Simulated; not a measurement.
**YSi2Ir2, relaxation**

The command:

```bash
dft run input.yaml --threads 2 --pin off --max-ram 3584MiB --backend cpu --events-out ev --progress --plain --runs-dir out
```

Input:

```yaml
crystal:
  lattice:
    - [0.0, 4.020386, 0.0]
    - [4.020386, 0.0, 0.0]
    - [2.010193, 2.010193, -4.946784]
  atoms:
    - { symbol: Ir, position: [0.75, 0.25, 0.5] }
    - { symbol: Ir, position: [0.25, 0.75, 0.5] }
    - { symbol: "Y", position: [0.0, 0.0, 0.0] }
    - { symbol: Si, position: [0.375, 0.375, 0.25] }
    - { symbol: Si, position: [0.625, 0.625, 0.75] }
  symmetry: { tolerance: 0.0003 }
kpoints:
  mp_grid: { grid: [7, 7, 7], shift: [0, 0, 0] }
magnetization:
  spin_polarized: false
scf:
  occupations: { method: fermi_dirac, width: 0.036 }
  lower_state_search: "off"
hamiltonian:
  pseudopotentials: { kind: paw }
  xc: r2scan
basis:
  ecutwfc: 500
  fft_grid_basis: typed
relax:
  max_steps: 60
  cell: { p_target: 0.0 }
  f_tol: 0.03
output:
  forces: true
  stress: true
  eigenvalues: true
  bader: true
  populations: true
  elf: true
  write_potential: true
  volumetric_format: npy
  dos:
    e_range: [-12, 8]
    de: 0.05
    projected: { site_lists: { Ir: [Ir], Si: [Si], "Y": ["Y"] } }
  write_density: true
checkpoint:
  read: saved_state
```

Origin of the cell: a known structure type with other elements, at an estimated volume, so it need not be a known compound.

The saved state is a converged single point of the same cell.

Steps («new basis» is an SCF on plane waves selected anew at the same cell):

```json
{"step": "1", "ΔF (meV/atom)": "0.0", "max force component (eV/Å)": "0.865", "P (GPa)": "6.70", "volume (Å³)": "79.96", "SCF iterations": "6", "step was": "accepted"}
{"step": "2", "ΔF (meV/atom)": "-10.3", "max force component (eV/Å)": "0.169", "P (GPa)": "-2.51", "volume (Å³)": "83.27", "SCF iterations": "6", "step was": "accepted"}
{"step": "3", "ΔF (meV/atom)": "-12.8", "max force component (eV/Å)": "0.006", "P (GPa)": "-0.29", "volume (Å³)": "82.18", "SCF iterations": "5", "step was": "accepted"}
{"step": "4", "ΔF (meV/atom)": "-12.9", "max force component (eV/Å)": "0.012", "P (GPa)": "0.07", "volume (Å³)": "82.00", "SCF iterations": "4", "step was": "accepted"}
{"step": "5", "ΔF (meV/atom)": "-12.9", "max force component (eV/Å)": "0.002", "P (GPa)": "0.01", "volume (Å³)": "82.02", "SCF iterations": "3", "step was": "accepted"}
{"step": "6", "ΔF (meV/atom)": "-13.1", "max force component (eV/Å)": "0.002", "P (GPa)": "0.01", "volume (Å³)": "82.02", "SCF iterations": "6", "step was": "new basis"}
```

Before:

Space group I4/mmm (No. 139); the run's cell has a = 4.020 Å, b = 4.020 Å, c = 5.705 Å, α = 69.37°, β = 69.37°, γ = 90.00°. Shortest distances: Ir–Si 2.36 Å, Si–Si 2.47 Å, Ir–Ir 2.84 Å, Si–Y 3.10 Å, Ir–Y 3.19 Å.

The relaxed structure.

Space group I4/mmm (No. 139); the run's cell has a = 4.065 Å, b = 4.065 Å, c = 5.736 Å, α = 69.24°, β = 69.24°, γ = 90.00°. Shortest distances: Ir–Si 2.39 Å, Si–Si 2.43 Å, Ir–Ir 2.87 Å, Si–Y 3.12 Å, Ir–Y 3.21 Å.

```
CELL_PARAMETERS angstrom
0.00000 4.06512 0.00000
4.06512 0.00000 0.00000
2.03256 2.03256 -4.96331
ATOMIC_POSITIONS crystal
Ir 0.75000 0.25000 0.50000
Ir 0.25000 0.75000 0.50000
Y 0.00000 0.00000 0.00000
Si 0.37739 0.37739 0.24521
Si 0.62261 0.62261 0.75479
```

```yaml
Free_energy_lowered_by: 13.1 meV/atom
Volume_change: 2.58 %
Final_pressure: 0.01 GPa
Relaxation_steps_listed: 6
```

Caveats: no moments, though an odd count or open d shells may carry them; no spin-orbit coupling, though heavy elements are present; the relaxation held the start's symmetry, so the end may be a saddle point.

Time: 42 s on 2 threads of Intel(R) Xeon(R) 6975P-C (Granite Rapids), on a shared host, peak memory 0.67 GiB, from a saved density.
